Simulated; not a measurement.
# Property card for VSe$_{2}$

VSe2:
```xyz
3
Lattice="3.2755 0.0000 0.0000 -1.6378 2.8367 0.0000 0.0000 0.0000 6.1381" Properties=species:S:1:pos:R:3 pbc="T T T"
V      0.0000     0.0000     0.0000
Se     1.6378     0.9456     4.5691
Se     0.0000     1.8911     1.5689
```

Space group P-3m1 (No. 164), CdI2 type; conventional cell a = b = 3.276 Å, c = 6.138 Å, α = β = 90.00°, γ = 120.00°.

Method: DFT-PBEsol with PAW potentials. The cell and atoms are relaxed at this level. Other levels are named where they apply.

### Cell and energy

* **Volume per atom**: 19.01 Å³
* **Density**: 6.08 g/cm³
* **Formation energy from the elements (no fitted shifts)**: -0.73 eV/atom

### Electronic structure

Electronic character: metallic (no gap)
Density of states at the Fermi level: 0.82 states/eV per atom (mean over ±0.08 eV)
Gap with spin–orbit coupling: none (metallic)

### Magnetism

- Magnetic order = non-magnetic (starting moments vanished)

### Mechanics

- Elastic constants (relaxed ions, GPa) = C11 = 151, C12 = 31.7, C13 = 18.3, C14 = -5.9, C33 = 29.9, C44 = 15.3
- Mechanical stability = stable (all eigenvalues of C positive)
- Hill bulk and shear moduli = 40.1 and 28.4 GPa
- Young's modulus = 68.9 GPa
- Poisson's ratio = 0.21
- Debye temperature from the elastic constants = 266 K

### Phonons

Highest zone-centre frequency: 357 cm⁻¹
Zone-centre stability: no imaginary mode at Γ

The workflow started from a Materials Project entry (that database holds measured and hypothetical structures alike); the Crystallography Open Database files this formula in space group No. 164, but the cells were not matched. Its standing as an ambient phase is unchecked. Symmetry was held in the PBEsol relaxation. The workflow began spin-polarised and lost its moments. The cell computed holds one magnetic atom, so no antiferromagnetic order was within reach. A crystal of weakly bound layers computed without a dispersion correction: the cell and the soft elastic constants depend strongly on that. As this level gives no gap, shear constants depend on the k-mesh and smearing (Fermi–Dirac, 0.1 eV here). As this level gives no gap, phonon frequencies hold no LO–TO term and depend on the k-mesh and smearing (Fermi–Dirac, 0.1 eV here). The references are the lowest solids computed at this level, not always the standard phases. Spin–orbit coupling is left out wherever it is not named.

Potentials: the later of the program's two PAW sets.
